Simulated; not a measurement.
(111) slab of fluorite CdF2, 7.8 Å thick as cut, bare faces

Method: DFT, PBEsol, PAW, plane waves.

Command:

```sh
dft run in.yaml --threads 2 --pin off --max-ram 30400MiB --runs-dir r --events-out ev --progress --plain --backend cuda --devices 0, --max-vram 18GiB
```

The input less its lattice and atoms:

```yaml
kpoints:
  mp_grid: { grid: [6, 6, 1] }
hamiltonian:
  xc: pbesol
scf:
  occupations: { method: fermi_dirac, width: 0.01 }
relax:
  f_tol: 0.03
  max_steps: 80
  escape_saddle: false
  adjacent_minimum: "off"
output:
  forces: true
  eigenvalues: true
  populations: true
```

Start:

```
F Cd
1.0
     2.69184   -2.69184    0.00000
     0.00000    2.69184   -2.69184
    11.99194   11.99194   11.99194
F Cd
6 3
Direct
  0.67094 0.32713 0.38843
  0.33191 0.66876 0.68804
  0.99658 0.99705 0.31307
  0.99589 0.00195 0.53693
  0.33439 0.66644 0.46219
  0.66942 0.32914 0.61193
  0.99716 0.99346 0.65059
  0.33458 0.66710 0.35117
  0.67085 0.33253 0.50145
```

Steps:

```json
{"step": "start", "energy less the first (eV)": "0.000", "largest force component (eV/Å)": "0.340"}
{"step": "1", "energy less the first (eV)": "-0.017", "largest force component (eV/Å)": "0.079"}
{"step": "2", "energy less the first (eV)": "-0.020", "largest force component (eV/Å)": "0.008"}
```

A structure on the way, about -0.02 eV from the start:

```xyz
9
Lattice="2.6918 -2.6918 0.0000 0.0000 2.6918 -2.6918 11.9919 11.9919 11.9919" Properties=species:S:1:pos:R:3 pbc="T T T"
F     6.4550    3.7444    3.7649
F     9.1371    9.1558    6.4460
F     6.4412    3.7540    1.0675
F     9.1394    6.4420    3.7622
F     6.4568    6.4336    3.7678
F     9.1372    6.4452    6.4513
Cd   10.4766    7.7947    5.1133
Cd    5.1116    5.1090    2.4143
Cd    7.8100    5.0816    5.1151
```

End:

```xyz
9
Lattice="2.6918 -2.6918 0.0000 0.0000 2.6918 -2.6918 11.9919 11.9919 11.9919" Properties=species:S:1:pos:R:3 pbc="T T T"
F     6.4489    3.7502    3.7609
F     9.1472    9.1435    6.4604
F     3.7527    6.4374    1.0648
F     6.4509    9.1363    3.7634
F     6.4500    6.4431    3.7624
F     9.1430    6.4468    6.4562
Cd   10.4871    7.7912    5.1090
Cd    5.1048    5.0978    2.4164
Cd    7.7966    5.0976    5.1089
```

The calculation finished and met its thresholds.

Time: 11 s of wall time on one NVIDIA H100 with 2 processor threads, on a host shared with other runs; peak host memory 1.2 GiB.

Q: How much energy did the relaxation gain, and which atom moved most?

A: 0.02 eV in 2 steps, from a start with small random displacements; atom 4 (F) moved 0.03 Å, the median atom 0.02 Å (drift of the whole cell removed).
